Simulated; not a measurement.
The start is a generated cell, Pt built in the AFLOW prototype A_hP4_194_f (as in C). The cell and all atomic positions are relaxed at zero pressure with r2SCAN (plane waves to 500 eV, PAW, scalar-relativistic). First-step values are on the input's coarse k-mesh.

Input (later rounds restart from its end on a renewed k-mesh):
Input:
```yaml
crystal:
  lattice:
    - [3.4678136, 0, 0]
    - [-1.7339068, 3.0032147, 0]
    - [0, 0, 5.7838374]
  atoms:
    - { symbol: Pt, position: [0.33333333, 0.66666667, 0.05995] }
    - { symbol: Pt, position: [0.66666667, 0.33333333, 0.55995] }
    - { symbol: Pt, position: [0.66666667, 0.33333333, 0.94005] }
    - { symbol: Pt, position: [0.33333333, 0.66666667, 0.44005] }
basis: { ecutwfc: 500, ecutrho_ratio: 4, xc_grid: 4, fft_grid_basis: typed }
kpoints: { mp_grid: { grid: [11, 11, 6] } }
hamiltonian:
  xc: r2scan
  dispersion: none
  pseudopotentials: { paw: { folder: ./paw }, kind: paw }
scf: { occupations: { method: fermi_dirac, width: 0.05 } }
relax: { f_tol: 0.01, max_steps: 100, cell: { stress_tol: 0.02 } }
output: { forces: true, stress: true }
```

Question: How large is the pressure on the unrelaxed cell, and of which sign?

Answer: +178 GPa (positive: the cell is compressed).

Question: How much energy is released per atom?

Answer: 4.06 eV/atom.

Question: Write out the relaxed structure.

Answer: 
```cif
data_Pt4
_chemical_formula_sum 'Pt4'
_space_group_name_H-M_alt 'P63/mmc'
_space_group_IT_number 194
_space_group_name_Hall '-P 6c 2c'
_cell_length_a 2.72016
_cell_length_b 2.72016
_cell_length_c 9.91910
_cell_angle_alpha 90.000
_cell_angle_beta 90.000
_cell_angle_gamma 120.000
loop_
_atom_site_label
_atom_site_type_symbol
_atom_site_symmetry_multiplicity
_atom_site_Wyckoff_symbol
_atom_site_fract_x
_atom_site_fract_y
_atom_site_fract_z
_atom_site_occupancy
Pt1 Pt 4 f 0.33333 0.66667 0.11920 1
```

The space group stays P6₃/mmc (No. 194) (the run could not lower it), with 4 atoms in the primitive cell. Final values are on a 20×20×5 k-mesh of the relaxed cell. No spin polarisation in the result.

The run could not lose the symmetry of its start; a randomly shaken copy of 8 atoms returns to this structure.

The relaxed structure here is a generated cell of Pt: the first start was made by placing the elements on the sites of a structure type, and the end was not matched to a known phase here, so it may be hypothetical. Known forms of Pt include space group No. 225.
